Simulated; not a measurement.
This cell of SiSe₂ (SiS2 type, space group Ibam) is off equilibrium:

```yaml
crystal:
  lattice:
    - [-3.15068, 4.65079, 2.92779]
    - [3.15068, -4.65079, 2.92779]
    - [3.15068, 4.65079, -2.92779]
  atoms:
    - { symbol: Se, position: [0.87171, 0.79484, 0.66655] }
    - { symbol: Se, position: [0.41366, 0.75327, 0.10886] }
    - { symbol: Se, position: [0.62829, 0.29484, 0.92314] }
    - { symbol: Se, position: [0.12829, 0.20516, 0.33345] }
    - { symbol: Si, position: [0.75000, 0.75000, 0.00000] }
    - { symbol: Si, position: [0.25000, 0.25000, 0.00000] }
```

The numbers are results of PBEsol (plane waves to 420 eV, PAW, scalar-relativistic), not measurements. k mesh 6×6×6 (Γ-centred), Fermi-Dirac smearing 0.05 eV. Energies are smeared free energies. Compression counts positive. SiSe2 was relaxed with its symmetry unable to fall.

Task: Predict the force on every atom, in eV/Å.

Result: 
```csv
atom,Fx,Fy,Fz
Se1,0.000,-0.053,0.200
Se2,-0.006,-0.296,-1.449
Se3,-0.041,-0.079,0.033
Se4,-0.043,0.036,0.268
Si5,-0.407,0.542,0.494
Si6,0.498,-0.149,0.453
```

Task: Give the stress tensor in GPa and the pressure.

Result: 
```
  -0.03    -0.20    -1.84
  -0.20     0.20     1.53
  -1.84     1.53     0.12
```
The pressure, a third of the trace, is 0.10 GPa.

Task: In it atom 2 sits (0.120, 0.120, 0.170) Å away from its relaxed site. What is its energy relative to the relaxed cell?

Result: 145 meV/cell.

(A displaced cell: forces are minus the slopes of the energy, force constants its curvatures, and phonons follow from these.)
